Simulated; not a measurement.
Input file for the program:

Input:
```yaml
crystal:
  lattice:
    - [0.0, 2.7505424285, 2.7505424285]
    - [2.7505424285, 0.0, 2.7505424285]
    - [2.7505424285, 2.7505424285, 0.0]
  atoms:
    - { symbol: Os, position: [0.0, 0.0, 0.0] }
    - { symbol: Os, position: [0.25, 0.25, 0.25] }
kpoints:
  mp_grid: { grid: [13, 13, 13] }
  band_path:
    path:
      - [[0.0, 0.0, 0.0], [0.5, 0.0, 0.5], [0.625, 0.25, 0.625]]  # Γ-X-U
      - [[0.375, 0.375, 0.75], [0.0, 0.0, 0.0], [0.5, 0.5, 0.5], [0.5, 0.25, 0.75], [0.5, 0.0, 0.5]]  # K-Γ-L-W-X
    npoints: 18
basis: { xc_grid: 2 }
hamiltonian:
  xc: pbesol
  pseudopotentials: { paw: { folder: ./paw }, kind: paw }
scf:
  n_extra_bands: 8
  convergence: { dr2_threshold: 0.0000000001 }
  occupations: { method: gaussian, width: 0.1 }
checkpoint: { write: metal.run }
output:
  forces: true
  stress: true
  eigenvalues: true
  cutoff_correction: 700 eV
  dos:
    e_range: [-15.0, 12.0]
    de: 0.05
    nscf_kmesh: { grid: [20, 20, 20] }
    projected: { site_lists: { cell: [Os] } }
```

Output (shortened):

```
Pseudopotential: Os, paw, valence charge 16
Functional definition: PBEsol
Crystal: 2 atoms, lattice volume = 41.618 Å³
Basis set: ecut = 420 eV, 869 PW (Γ), exchange–correlation on 54×54×54 points (8 copies of the dense FFT grid, shifted against one another)
Bands: 24, of which v1, the nominal top of the filled ones, is band 16 counted from 1 (15 counted from 0)
Symmetry: 48 space group operations
Space group: Fd-3m (ITA 227), of the structure as read, at distance tolerance 3.5e-5 Å
k-points: 84 of 2197
SCF iter   1: F=—  HF=-22501.862974 eV  |F-HF|=—  |Δ(HF+E_count)|=         —  Δρ=5.32e-2  dr2=6.60e-1  ethr=3.10e-3  ⟨swp⟩=5.4  Hψ=8628  notcnv=0  defer=17
preconditioner: auto → Kerker (q_TF=auto, 2.611 Å⁻¹)
SCF iter   2: F=—  HF=-22501.739417 eV  |F-HF|=—  |Δ(HF+E_count)|=   1.24e-1  Δρ=3.23e-2  dr2=2.71e-1  ethr=2.06e-3  ⟨swp⟩=2.0  Hψ=2814  notcnv=0  defer=25
SCF iter   3: F=—  HF=-22501.655971 eV  |F-HF|=—  |Δ(HF+E_count)|=   8.34e-2  Δρ=3.81e-3  dr2=1.01e-2  ethr=8.47e-4  ⟨swp⟩=2.2  Hψ=2947  notcnv=0  defer=79
SCF iter   4: F=—  HF=-22501.654169 eV  |F-HF|=—  |Δ(HF+E_count)|=   1.80e-3  Δρ=1.31e-3  dr2=8.64e-4  ethr=3.15e-5  ⟨swp⟩=2.1  Hψ=2569  notcnv=0  defer=79
SCF iter   5: F=—  HF=-22501.654063 eV  |F-HF|=—  |Δ(HF+E_count)|=   1.06e-4  Δρ=4.66e-4  dr2=7.14e-5  ethr=2.70e-6  ⟨swp⟩=2.8  Hψ=3355  notcnv=0  defer=79
SCF iter   6: F=—  HF=-22501.654067 eV  |F-HF|=—  |Δ(HF+E_count)|=   3.35e-6  Δρ=6.04e-5  dr2=8.28e-7  ethr=2.23e-7  ⟨swp⟩=2.0  Hψ=2514  notcnv=0  defer=79
SCF iter   7: F=—  HF=-22501.654080 eV  |F-HF|=—  |Δ(HF+E_count)|=   1.29e-5  Δρ=8.38e-6  dr2=1.48e-8  ethr=2.59e-9  ⟨swp⟩=2.3  Hψ=2894  notcnv=0  defer=81
SCF iter   8: F=—  HF=-22501.654080 eV  |F-HF|=—  |Δ(HF+E_count)|=   2.57e-8  Δρ=1.15e-6  dr2=4.07e-10  ethr=4.63e-11  ⟨swp⟩=2.1  Hψ=2549  notcnv=0  defer=81
SCF iter   9: F=-22501.654080 eV  HF=-22501.654080 eV  |F-HF|=7.28e-12  |Δ(HF+E_count)|=  1.64e-10  Δρ=2.54e-7  dr2=1.78e-11  ethr=1.00e-12  ⟨swp⟩=9.0  Hψ=7733  notcnv=0
SCF 1 converged in 9 iterations: F = -22501.654080 eV  dr2 = 1.78e-11
NSCF: frozen V_eff on 110 k-points
NSCF: frozen V_eff on 256 k-points
SCF converged after 9 iterations
Free energy (F): -22501.654080 eV
Harris-Foulkes:  -22501.654080 eV  (|F-HF|=7.28e-12)
Internal energy: -22501.647348 eV  (E = F + TS)
E sigma→0 (E₀):  -22501.650714 eV
Entropy (-TS):   -0.006732 eV (-3.366 meV/atom)
Estimated correction to a cutoff of 700 eV: -0.004375 eV
Fermi energy:    15.613147 eV
--- Per-component energies (eV) ---
  E_band       = -444.128445
  E_kinetic    = 978.394675
  E_local      = -3132.223692  (includes V_loc(G=0)·N_el)
  E_nonlocal   = 404.565204
  E_hartree    = 1148.193816
  E_xc         = -460.436344
  E_vxc        = -485.724747  (∫ρ·V_xc dr)
  E_paw        = -17830.912916  (= ΣΔE_a)
  E_vpaw       = -505.528215  (= ΣTr[D̂ρ^β])
  E_aug_tail   = 0.000892  (compensation charges beyond the density's cutoff)
  E_ewald      = -3609.724979
  E_core_change = 0.495995  (= ΣΔE_core)
  E_smearing   = -0.006732  (= −TS)
  E_closure    =  0.000000  (closes the sum)
  Σ components = -22501.654080   (vs F -22501.654080, Δ=0.00e0)
  [band-id]    e_kinetic+e_local+e_nonlocal+2·e_hartree+e_vxc+e_vpaw+e_augmentation_tail = -444.128252   (vs E_band -444.128445, Δ=1.93e-4)
--- Forces (eV/Å), atoms counted from 1 ---
  atom   1  Os     0.00000000     0.00000000     0.00000000
  atom   2  Os     0.00000000     0.00000000     0.00000000
  max |Σ_I F_I| component: 3.70e-17 eV/Å
--- Stress (GPa, compression-positive) ---
       -0.000074       0.000000       0.000000
        0.000000      -0.000074       0.000000
        0.000000       0.000000      -0.000074
  P = ⅓ Tr σ = -0.0001 GPa (-0.001 kbar)
--- Band table (eV; the first three rows and the last of 84) ---
  k-point 0: bands = ["-70.6605", "-70.3369", "-30.3769", "-30.3769", "-30.3769", "-29.4417", "-29.4417", "-29.4417", "7.8701", "11.3110", "11.3110", "11.9984", "11.9984", "11.9984", "15.0762", "15.0762", "15.0762", "18.3120", "18.3120", "26.7902", "26.8346", …
  k-point 1: bands = ["-70.6570", "-70.3404", "-30.3831", "-30.3831", "-30.3753", "-29.4438", "-29.4352", "-29.4352", "7.9826", "11.2428", "11.2428", "11.9817", "12.1122", "12.1122", "14.9434", "15.0571", "15.0571", "18.3008", "18.3008", "26.3649", "26.9059", …
  k-point 2: bands = ["-70.6469", "-70.3507", "-30.3998", "-30.3998", "-30.3711", "-29.4495", "-29.4173", "-29.4173", "8.3083", "11.1428", "11.1428", "11.9380", "12.3178", "12.3178", "14.6026", "15.0370", "15.0370", "18.2594", "18.2594", "25.3221", "26.2979", …
  k-point 83: bands = ["-70.5142", "-70.4850", "-30.5823", "-30.5656", "-29.9733", "-29.8570", "-29.2439", "-29.2281", "10.4837", "10.5184", "11.7670", "11.8659", "13.2684", "13.4599", "13.5683", "14.0847", "18.0349", "18.2051", "18.4769", "18.7226", …
```

Cost: around 29 core-seconds (rough) on shared cores.

The start of the workflow was typed in or built on a structure type; neither database checked (COD, Materials Project) lists it. It is not the phase usual at ambient conditions (space group No. 194). Symmetry was held in the PBEsol relaxation; of distortions, only those at the zone centre were tested. No spin polarisation was allowed. Scalar-relativistic: spin–orbit coupling is off unless named, which matters more the heavier the elements.

Potentials: the earlier of the program's two PAW sets. The files were generated under PBE; for other functionals the program regenerates the frozen cores, and for LDA and PBEsol the local potential too.

The program is a plane-wave DFT code.
